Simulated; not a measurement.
Relaxed-ion elastic tensor of AlRu (rock salt, Fm-3m) in GPa (Voigt order), the unnamed program at the r²SCAN level (PAW); density 7.07 g/cm³, 15.04 Å³ per atom.

```
  337   64.1   64.1    0.0    0.0    0.0
 64.1    337   64.1    0.0    0.0    0.0
 64.1   64.1    337    0.0    0.0    0.0
  0.0    0.0    0.0  -80.5    0.0    0.0
  0.0    0.0    0.0    0.0  -80.5    0.0
  0.0    0.0    0.0    0.0    0.0  -80.5
```

### Question
Is the crystal mechanically stable?

### Answer
No: the smallest eigenvalue of C is -80.5 GPa.

The start of the workflow was typed in or built on a structure type; neither database checked (COD, Materials Project) lists it. COD files the formula under space group No. 221, so this cell is another polymorph or a model. Its standing as an ambient phase is unchecked. The r²SCAN relaxation kept the symmetry of its start. At this level the phase is mechanically unstable. No spin polarisation was allowed. Its formation energy is positive at this level, and with a negative shear constant the cell isn't even metastable. As this level gives no gap, shear constants depend on the k-mesh and smearing (Fermi–Dirac, 0.1 eV here).

Potentials: the earlier of the program's two PAW sets. The files were generated under PBE; for other functionals the program regenerates the frozen cores, and for LDA and PBEsol the local potential too.
